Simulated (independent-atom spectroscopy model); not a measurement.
Ion backscattering of LiCrCdF₆

Material: LiCrCdF₆, density 4.148 g/cm³ (from a DFT-relaxed cell). Calculated for a thin film: kinematic factor at the mean atomic weight, Rutherford cross section in the laboratory frame with L'Ecuyer screening, area = atoms × cross section. Energy loss, isotope splitting and nuclear resonances are left out, resolution is ideal, and atoms about as light as the ion give no peak.

Conditions: 1.5 MeV ⁴He ions, scattering angle 120°.

```tsv
energy (keV)	assignment	relative intensity	kinematic factor	cross section (b/sr)
202	Li	0.25	0.1344	0.0228
789	F	20.3	0.5258	0.315
1190	Cr	25.0	0.7934	2.33
1348	Cd	100.0	0.8986	9.31
```

Task: How do the shares of the listed intensity compare with the atomic fractions?

Result: Cd: 68.7 % of the intensity, 11.1 % of the atoms; Cr: 17.2 % of the intensity, 11.1 % of the atoms; F: 13.9 % of the intensity, 66.7 % of the atoms; Li: 0.2 % of the intensity, 11.1 % of the atoms. The Rutherford cross section grows roughly as Z².
